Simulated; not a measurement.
Input and command of a calculation (plane waves; scalar-relativistic PAW potentials unless the input names others):

```yaml
crystal:
  lattice:
    - [3.19101789, 0.0, 0.0]
    - [0.0, 3.19101789, 0.0]
    - [0.0, 0.0, 3.19101789]
  atoms:
    - { symbol: V, position: [0.0, 0.0, 0.0] }
    - { symbol: W, position: [0.0, 0.5, 0.5] }
    - { symbol: W, position: [0.5, 0.0, 0.5] }
    - { symbol: W, position: [0.5, 0.5, 0.0] }
basis:
  ecutwfc: 420
kpoints:
  mp_grid: { grid: [12, 12, 12] }
hamiltonian:
  xc: pbe
scf:
  occupations: { method: gaussian, width: 0.1 }
  max_iter: 100
output:
  forces: true
  eigenvalues: true
  stress: true
```

```bash
dft run input.yaml --threads 1 --pin off --max-ram 2560MiB --backend cpu --events-out ev --progress --plain --runs-dir out
```

Abridged log:
```
Pseudopotentials: kind: paw
Pseudopotential: V, paw, valence charge 13, recommended cutoff 420 eV (normal)
Pseudopotential: W, paw, valence charge 14, recommended cutoff 420 eV (normal)
Functional definition: PBE
Crystal: 4 atoms, lattice volume = 32.493 Å³
Basis set: ecut = 420 eV, 619 PW (Γ), exchange–correlation on 48×48×48 points (8 copies of the dense FFT grid, shifted against one another)
Bands: 33, of which v1, the nominal top of the filled ones, is band 28 counted from 1 (27 counted from 0)
Symmetry: 48 space group operations
Space group: Pm-3m (ITA 221), of the structure as read, at distance tolerance 3.2e-5 Å
k-points: 84 of 1728
Initial density: superposition of atomic densities (neutral atoms: chi_scale 0, normalization atom), corrected by the library's trained network
Initial wavefunctions: pseudopotential atomic-orbital guess
Functional: x = pbe(κ = 0.804, μ = 0.21951497), c = pbe(β = 0.06672455)
SCF iter   1: F=—  HF=-34032.822381 eV  |F-HF|=—  |Δ(HF+E_count)|=         —  Δρ=1.55e-1  dr2=5.84e0  ethr=1.77e-3  ⟨swp⟩=5.3  Hψ=12136  notcnv=0
SCF iter   2: F=—  HF=-34031.836285 eV  |F-HF|=—  |Δ(HF+E_count)|=   9.86e-1  Δρ=8.59e-2  dr2=1.75e0  ethr=1.77e-3  ⟨swp⟩=3.1  Hψ=5213  notcnv=0  defer=82
SCF iter   3: F=—  HF=-34031.379497 eV  |F-HF|=—  |Δ(HF+E_count)|=   4.57e-1  Δρ=8.92e-3  dr2=1.45e-2  ethr=1.77e-3  ⟨swp⟩=2.9  Hψ=5387  notcnv=0  defer=82
SCF iter   4: F=—  HF=-34031.381990 eV  |F-HF|=—  |Δ(HF+E_count)|=   2.49e-3  Δρ=3.65e-3  dr2=3.91e-3  ethr=2.64e-5  ⟨swp⟩=2.1  Hψ=5773  notcnv=0  defer=82
SCF iter   5: F=—  HF=-34031.381474 eV  |F-HF|=—  |Δ(HF+E_count)|=   5.17e-4  Δρ=6.55e-4  dr2=1.77e-4  ethr=7.10e-6  ⟨swp⟩=2.0  Hψ=2963  notcnv=0  defer=82
SCF iter   6: F=—  HF=-34031.381458 eV  |F-HF|=—  |Δ(HF+E_count)|=   1.62e-5  Δρ=1.03e-4  dr2=2.85e-6  ethr=3.22e-7  ⟨swp⟩=2.0  Hψ=4726  notcnv=0  defer=82
SCF iter   7: F=—  HF=-34031.381439 eV  |F-HF|=—  |Δ(HF+E_count)|=   1.86e-5  Δρ=1.74e-5  dr2=6.21e-8  ethr=1.82e-10  ⟨swp⟩=8.5  Hψ=13653  notcnv=0
SCF iter   8: F=-34031.381439 eV  HF=-34031.381439 eV  |F-HF|=1.53e-10  |Δ(HF+E_count)|=   6.66e-9  Δρ=1.63e-6  dr2=3.90e-10  ethr=1.13e-10  ⟨swp⟩=2.3  Hψ=9372  notcnv=0
SCF 1 converged in 8 iterations: F = -34031.381439 eV  dr2 = 3.90e-10
SCF converged after 8 iterations
Free energy (F): -34031.381439 eV
Harris-Foulkes:  -34031.381439 eV  (|F-HF|=1.53e-10)
Internal energy: -34031.370816 eV  (E = F + TS)
E sigma→0 (E₀):  -34031.376127 eV
Entropy (-TS):   -0.010623 eV (-2.656 meV/atom)
Fermi energy:    41.387876 eV
--- Forces (eV/Å), atoms counted from 1 ---
  atom   1  V      0.00000000     0.00000000     0.00000000
  atom   2  W      0.00000000     0.00000000     0.00000000
  atom   3  W      0.00000000     0.00000000     0.00000000
  atom   4  W      0.00000000     0.00000000     0.00000000
--- Stress (GPa, compression-positive) ---
      595.868036       0.000000       0.000000
        0.000000     595.868036       0.000000
        0.000000       0.000000     595.868036
  P = ⅓ Tr σ = 595.8680 GPa (5958.680 kbar)
```

Q: The run was meant for a cell not far from equilibrium. What should be changed?

A: The fault is a lattice far too small (lattice vectors times 0.800). Setting it back cures it. The run converged all the same, with an energy at zero smearing 8.4 eV/atom above the reference's, pressure 595.87 GPa, largest force 0.000 eV/Å, no gap on the mesh, so convergence alone doesn't show that an input is right. A reference run of the cell with lattice vectors 3.9888 0.0000 0.0000; 0.0000 3.9888 0.0000; 0.0000 0.0000 3.9888 Å and the atoms in their places converged, and the end of its own relaxation has pressure -0.01 GPa, largest force 0.000 eV/Å, no gap on the mesh.

The run took 5.5 s on 1 thread of Arm Neoverse V2, with other jobs on the host, peak memory 0.35 GiB.